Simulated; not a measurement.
CaS (rock salt, Fm-3m) at seven volumes, HSE06 in a plane-wave PAW code, scaled uniformly. One row is withheld.

```csv
V (Å³/atom),P (GPa),gap on the k-mesh (eV)
21.051,?,?
21.745,4.22,3.25
22.438,1.95,3.34
23.132,0.00,3.41
23.826,-1.67,3.48
24.520,-3.11,3.54
25.214,-4.34,3.59
```

**Question.** Fit the shown pressures and predict the withheld one.

**Answer.** P = (3/2)B₀(x^(7/2) − x^(5/2))[1 + (3/4)(B′ − 4)(x − 1)] with x = (V₀/V)^(2/3). Least squares on the six rows gives V₀ = 23.132 Å³/atom, B₀ = 60.1 GPa, B′ = 4.10. At V = 21.051, x = 1.0649 and P = 6.88 GPa. The run itself gave 6.88 GPa.

**Question.** Do the same for the gap.

**Answer.** A parabola in y = ln(V/V₀) gives E_g = 3.41 + (2.4)y + (-4)y² eV; at y = -0.0943 that is 3.15 eV. The run gave 3.15 eV.

The HSE06 relaxation kept the symmetry of its start.

Potentials: the later of the program's two PAW sets.
